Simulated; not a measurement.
RbCl (rock salt)

```yaml
crystal:
  lattice:
    - [0.00000, 3.30692, 3.30692]
    - [3.30692, 0.00000, 3.30692]
    - [3.30692, 3.30692, 0.00000]
  atoms:
    - { symbol: Cl, position: [0.00000, 0.00000, 0.00000] }
    - { symbol: Rb, position: [0.50000, 0.50000, 0.50000] }
```

The volume is varied about the relaxed value V₀ at fixed cell shape. Symmetry pins the atoms to their sites.

Computed with r2SCAN (plane waves to 500 eV, PAW, scalar-relativistic). k mesh 9×9×9 (Γ-centred), Fermi-Dirac smearing 0.05 eV. Compression counts positive. RbCl was relaxed with its symmetry unable to fall.

At one point of the scan the stress tensor (GPa) is:

```
   1.82     0.00     0.00
   0.00     1.82     0.00
   0.00     0.00     1.82
```

Task: Which point is it?
A. V/V₀ = 0.983
B. V/V₀ = 0.917
C. V/V₀ = 0.950
D. V/V₀ = 0.933

Result: B, V/V₀ = 0.917

(A scan under strain: stresses follow from slopes of the energy per volume, elastic moduli from its curvatures.)
